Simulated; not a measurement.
TePt (CsCl type), relaxed with PBEsol (plane waves, PAW): a = 3.3919 Å, b = 3.3919 Å, c = 3.3919 Å, α = 90.00°, β = 90.00°, γ = 90.00°.

```
Quantity              Result
--------------------  ------
ΔH_f (eV/atom)          0.14
B₀ by P(V) fit (GPa)     147
```

Q: The same phase is relaxed and computed with PBE in the same code. What are the cell and these values now?

A: a = b = c = 3.442 Å, α = β = γ = 90.00°.

* **ΔH_f (eV/atom)**: 0.17
* **B₀ by P(V) fit (GPa)**: 126

Typed or built starts, not in the databases checked: TePt, CsCl type. All cells were relaxed under the symmetry of their starts (and spin orders); stability against distortions was not tested throughout. Rows with no word on spin ran without spin polarisation. Scalar-relativistic: spin–orbit coupling is off unless named, which matters more the heavier the elements.

Potentials: the earlier of the program's two PAW sets. The files were generated under PBE; for other functionals the program regenerates the frozen cores, and for LDA and PBEsol the local potential too.

The program is a plane-wave DFT code.

Formation energies count from the lowest solids of the elements computed at the same level, not from gases.
